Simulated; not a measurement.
Task: WO3 in space group P6/mmm (No. 191; W on 3f, O on 6l, O on 3g) is relaxed with DFT-LDA with PAW potentials. What lattice parameters of the conventional cell result?

Result: a = 7.347 Å, c = 3.777 Å.

Task: Give the free coordinates with the occupied sites.

Result: In one choice of origin and axes:

| atom | site | symmetry | x | y | z |
|---|---|---|---|---|---|
| W | 3f | mmm | 0.0000 | 0.5000 | 0.0000 |
| O | 6l | mm2 | 0.2147 | 0.4295 | 0.0000 |
| O | 3g | mmm | 0.5000 | 0.5000 | 0.5000 |

Task: Is it a metal or does it have a gap at this level?

Result: A gap of 0.59 eV, indirect.

The first step of the workflow began from a Materials Project structure, measured or hypothetical; the Crystallography Open Database files this formula in space group No. 191, but the cells were not matched. Its standing as an ambient phase is unchecked. The LDA relaxation kept the symmetry of its start. At this level the phase is dynamically unstable (imaginary phonons). The run is not spin-polarised. No Hubbard U is applied. Scalar-relativistic: spin–orbit coupling is off unless named, which matters more the heavier the elements.

Potentials: the later of the program's two PAW sets.
